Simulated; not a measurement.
The runs began from a structure in Materials Project; this end point is another cell, not compared with measured phases.

A structure of BaF₂ relaxed with PBEsol (plane waves to 420 eV, PAW, scalar-relativistic); single points at other levels follow on the same geometry (PAW; HSE06 at 420 eV on a 6×6×6 k-mesh; no spin-orbit coupling). Space group R3m (No. 160).

```cif
data_Ba6F12
_chemical_formula_sum 'F12 Ba6'
_space_group_name_H-M_alt 'R3m :H'
_space_group_IT_number 160
_space_group_name_Hall 'R 3 -2"'
_cell_length_a 4.17538
_cell_length_b 4.17538
_cell_length_c 22.15413
_cell_angle_alpha 90.000
_cell_angle_beta 90.000
_cell_angle_gamma 120.000
loop_
_atom_site_label
_atom_site_type_symbol
_atom_site_symmetry_multiplicity
_atom_site_Wyckoff_symbol
_atom_site_fract_x
_atom_site_fract_y
_atom_site_fract_z
_atom_site_occupancy
F1 F 3 a 0.00000 0.00000 0.94258 1
Ba1 Ba 3 a 0.00000 0.00000 0.55578 1
F2 F 3 a 0.00000 0.00000 0.67660 1
Ba2 Ba 3 a 0.00000 0.00000 0.05904 1
F3 F 3 a 0.00000 0.00000 0.83158 1
F4 F 3 a 0.00000 0.00000 0.43442 1
```
(The calculation used a cell of 6 atoms; values per cell refer to that cell.)

| level | gap (eV) | kind | conduction minimum |
|---|---|---|---|
| PBEsol | 5.02 | direct | Γ |
| HSE06 | 6.99 | – | Γ |

No spin polarisation in the result.

The run could not lose the symmetry of its start.

It was reached from a disturbed copy of a Fm-3m (No. 225) cell (fluorite type), against which it lies +0.164 eV/atom.
